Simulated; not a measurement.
**ZrN (rock salt): scan of one atom of the cell**

Relaxed ZrN (rock salt):

```xyz
2
Lattice="0.0000 2.2931 2.2931 2.2931 0.0000 2.2931 2.2931 2.2931 0.0000" Properties=species:S:1:pos:R:3 pbc="T T T"
N      0.0000     0.0000     0.0000
Zr     2.2931     2.2931     2.2931
```

In each cell atom 1 (N, nearest neighbour Zr at 2.293 Å; its periodic images, 3.2 Å or more away, move with it) moves by s·(0.707, 0.707, 0.000) (along Cartesian [110]), the rest being held.

All values below come from r2SCAN (plane waves to 500 eV, PAW, scalar-relativistic). k mesh 14×14×14 (Γ-centred), Fermi-Dirac smearing 0.05 eV. Energies are smeared free energies. Compression counts positive. With partly filled bands, energies and forces of such displacements shift with the k mesh and the smearing. F∥ is the force on the atom along that direction. ZrN is run without spin polarisation. ZrN was relaxed with its symmetry unable to fall. The zero of ΔE is the undisplaced structure.

| s (Å) | ΔE (meV/cell) | F∥ (eV/Å) | P (GPa) |
|---|---|---|---|
| -0.230 | 274 | 2.384 | 6.0 |
| -0.184 | 176 | 1.894 | 3.9 |
| -0.138 | 99 | 1.426 | 2.2 |
| -0.092 | 45 | 0.960 | 1.0 |
| -0.046 | 11 | 0.486 | 0.3 |
| 0.000 | 0 | 0.000 | 0.0 |
| 0.046 | 11 | -0.486 | 0.3 |
| 0.092 | 45 | -0.960 | 1.0 |
| 0.138 | 99 | -1.426 | 2.2 |
| 0.184 | 176 | -1.894 | 3.9 |
| 0.230 | 274 | -2.384 | 6.0 |

Summary:

* **Energy at s = 0.230 Å**: 274 meV/cell
* **Force along the line at s = -0.230 Å**: 2.38 eV/Å
* **Symmetry of the curve**: even: the same for both signs
* **Shape of the curve**: a single well with its minimum at or next to zero displacement
* **Force constant k = d²E/ds² at s = 0 (finite differences)**: 10.6 eV/Å²
* **Harmonic estimate at the end of the scan**: ½ks² = 281 meV/cell against the computed 274 meV/cell, so the well is close to harmonic there
* **Zone-centre optical wavenumber from k**: 488 cm⁻¹

(A displaced cell: forces are minus the slopes of the energy, force constants its curvatures, and phonons follow from these.)
